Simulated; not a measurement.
Relaxing PaIn3 in the AuCu3-type structure

Method: PBEsol, scalar-relativistic; collinear spin; PAW, 420 eV, 8×8×8 k-mesh, Gaussian smearing of 0.05 eV; PAW files: the program's generated set soft_2.

The start was a prototype's sites filled with these elements, not a measured cell.

Starting cell:

```cif
data_structure
_symmetry_space_group_name_H-M 'P 1'
_symmetry_Int_Tables_number 1
_cell_length_a 4.7815
_cell_length_b 4.7815
_cell_length_c 4.7815
_cell_angle_alpha 90.000
_cell_angle_beta 90.000
_cell_angle_gamma 90.000
_cell_volume 109.32
loop_
_atom_site_label
_atom_site_type_symbol
_atom_site_fract_x
_atom_site_fract_y
_atom_site_fract_z
_atom_site_occupancy
Pa1 Pa 0.00000 0.00000 0.00000 1
In1 In 0.00000 0.50000 0.50000 1
In2 In 0.50000 0.50000 0.00000 1
In3 In 0.50000 0.00000 0.50000 1
```

Starting moments (μB, in the order of the atoms): 2.0, 0.0, 0.0, 0.0.

The first steps of the search for zero pressure:

```
run   level  k-mesh        kind  V (Å³/atom)  P (GPa)  gap on the mesh (eV)  largest moment (μB)
  1  PBEsol   8×8×8  fixed cell        27.33     -8.0                 metal                 0.72
  2  PBEsol   8×8×8  fixed cell        25.96     -5.6                 metal                 0.54
```

(1) At which volume does PBEsol reach zero pressure?

Answer:

(1) About 23.9 Å³/atom, about 12 % under the start.

The steps that followed:

```
run   level  k-mesh        kind  V (Å³/atom)  P (GPa)  E − E(final) (meV/atom)  gap on the mesh (eV)  largest moment (μB)
  3  PBEsol   8×8×8  fixed cell        24.67     -2.4                      5.4                 metal                 0.42
  4  PBEsol   8×8×8  fixed cell        23.92      0.1                      0.0                 metal                 0.33
```

The final structure (symmetry read at 0.01 Å). The structure is cubic, space group Pm-3m (No. 221). The conventional cell has a = 4.573 Å, b = 4.573 Å, c = 4.573 Å, α = 90.00°, β = 90.00°, γ = 90.00°. Pa (site symmetry m-3m) is surrounded by 12 In at 3.23 Å. In (site symmetry 4/mmm) has 4 Pa at 3.23 Å and 8 In at 3.23 Å as nearest neighbours. (Neighbours are counted to 15 % beyond the shortest distance.)

- At the final geometry the gap, band path included, is zero (metallic) and the site spin moments are Pa 0.33 μB.
- The equation of state gives B0 = 84 GPa.
- Against the elements' standard states, run alike and uncorrected, the formation energy is -0.16 eV/atom.
- The runs in the table took roughly 1.1 core-minutes.

The moments change along the equation of state, so B0 holds a magnetic softening and is less sure. No spin–orbit coupling, a notable omission for heavy elements. The run wasn't fully tested for a lower electronic state. Site moments are of spin, integrated over atomic spheres. Only parallel moments were tried, so the real magnetic order may be another.
